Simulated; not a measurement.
A plane-wave DFT run (scalar-relativistic PAW potentials unless the input names others): input and command.

```yaml
crystal:
  lattice:
    - [5.5579866329, 0.0, 0.0]
    - [0.0, 5.5579866329, 0.0]
    - [0.0, 0.0, 5.5579866329]
  atoms:
    - { symbol: Cs, position: [0.0, 0.0, 0.5] }
    - { symbol: Cs, position: [0.0, 0.5, 0.0] }
    - { symbol: Cs, position: [0.5, 0.0, 0.0] }
    - { symbol: Pt, position: [0.5, 0.5, 0.5] }
basis:
  ecutwfc: 420
kpoints:
  mp_grid: { grid: [8, 8, 8] }
hamiltonian:
  xc: lda
scf:
  occupations: { method: fermi_dirac, width: 0.3 }
  n_extra_bands: 0
  max_iter: 60
output:
  forces: true
  eigenvalues: true
  stress: true
```

```bash
dft run input.yaml --threads 1 --pin off --max-ram 1331MiB --backend cpu --events-out ev --progress --plain --runs-dir out
```

Problem. Will this input run?

Solution. The program refuses it, because of too few bands (scf.n_extra_bands: not typed → 0). Also changed, but not at fault: scf.occupations: {"method": "gaussian", "width": 0.1} → {"method": "fermi_dirac", "width": 0.3}. With the sound run's settings it is accepted.

Abridged log:
```
Error: inconsistent input (scf.n_extra_bands, scf.occupations.method): n_bands = 23 leaves no empty band above the 23 bands per channel that the deck's 45 electrons occupy, and the occupations search for the Fermi level (a smearing at a finite width, or tetrahedra): a level found among occupied bands alone can fill a metal as an insulator; raise scf.n_extra_bands until at least 24 bands are solved (omitted, it auto-derives to 31) (see scf.n_extra_bands in the input reference)
```